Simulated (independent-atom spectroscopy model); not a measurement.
**X-ray reflectivity of SrTiO₃ / Al₂O₃**

Simulated: specular X-ray reflectivity by Parratt recursion with Névot-Croce roughness and Henke factors; no beam divergence or background; θ is the grazing angle of incidence, not 2θ. Photon energy 10000 eV; layers from the top.

```tsv
layer	density (g/cm³)	thickness (nm)	roughness of its top (nm)
SrTiO₃	5.01	4.22	0.9
Al₂O₃	3.95	substrate	0.53
```

(θ (°), log₁₀ R): (0.100, -0.01), (0.150, -0.02), (0.200, -0.03), (0.250, -0.67), (0.300, -1.21), (0.350, -1.56), (0.400, -1.85), (0.450, -2.12), (0.500, -2.37), (0.550, -2.62), (0.600, -2.88), (0.650, -3.15), (0.700, -3.42), (0.750, -3.72), (0.800, -4.01), (0.850, -4.30), (0.900, -4.55), (0.950, -4.73), (1.000, -4.84), (1.050, -4.92), (1.100, -4.99), (1.150, -5.07), (1.200, -5.18), (1.250, -5.31), (1.300, -5.47), (1.350, -5.66), (1.400, -5.88), (1.450, -6.14), (1.500, -6.43), (1.550, -6.79), (1.600, -7.21), (1.650, -7.71), (1.700, -8.07), (1.750, -8.01), (1.800, -7.85), (1.850, -7.76), (1.900, -7.75), (1.950, -7.78), (2.000, -7.85), (2.050, -7.95)

The reflectivity stays below one half from 0.25° on. Away from its ends the grid shows 1 minimum deeper than 0.02 in log₁₀ R, and log₁₀ R is -8.0 at 2.05°.
